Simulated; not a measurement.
Relaxed-ion elastic tensor of Li (fcc (Cu type), space group No. 225) in GPa (Voigt order), plane-wave PAW PBE; density 0.57 g/cm³, 20.21 Å³ per atom.

```
16.4  12.6  12.6   0.0   0.0   0.0
12.6  16.4  12.6   0.0   0.0   0.0
12.6  12.6  16.4   0.0   0.0   0.0
 0.0   0.0   0.0  10.6   0.0   0.0
 0.0   0.0   0.0   0.0  10.6   0.0
 0.0   0.0   0.0   0.0   0.0  10.6
```

Problem. Is the crystal mechanically stable?

Solution. Yes: the smallest eigenvalue of C is 3.8 GPa.

Problem. Work out the Voigt, Reuss and Hill averages.

Solution. K_V = 13.9, K_R = 13.9, K_H = 13.9; G_V = 7.1, G_R = 3.7, G_H = 5.4 GPa.

Problem. Give Young's modulus, Poisson's ratio, Pugh's ratio and the universal anisotropy index.

Solution. E = 9KG/(3K + G) = 14.4 GPa; ν = 0.33; K/G = 2.56 (ductile by the Pugh limit of 1.75); A_U = 5G_V/G_R + K_V/K_R − 6 = 4.58.

Problem. Estimate the sound speeds and the Debye temperature.

Solution. v_l = √((K + 4G/3)/ρ) = 6080 m/s, v_t = √(G/ρ) = 3080 m/s, mean 3450 m/s; Θ = (h/k)(3n/4πV)^(1/3) v_m = 377 K.

Problem. Give the Zener ratio and Young's modulus along [100], [110] and [111].

Solution. A = 2C44/(C11 − C12) = 5.64; 1/E = S11 − 2(S11 − S12 − S44/2)Γ with Γ = 0, 1/4, 1/3 gives 5.4, 13.2, 25.3 GPa.

Space group Fm-3m (fcc (Cu type)). The cell is a constructed one: a structure type filled with these elements; the Crystallography Open Database files this formula in space group No. 225, but the cells were not matched. It is not the phase usual at ambient conditions (space group No. 229). The cell was relaxed with PBE under the symmetry of its start; phonons on a q-mesh show no instability. As this level gives no gap, shear constants depend on the k-mesh and smearing (Fermi–Dirac, 0.1 eV here).

Potentials: the later of the program's two PAW sets.
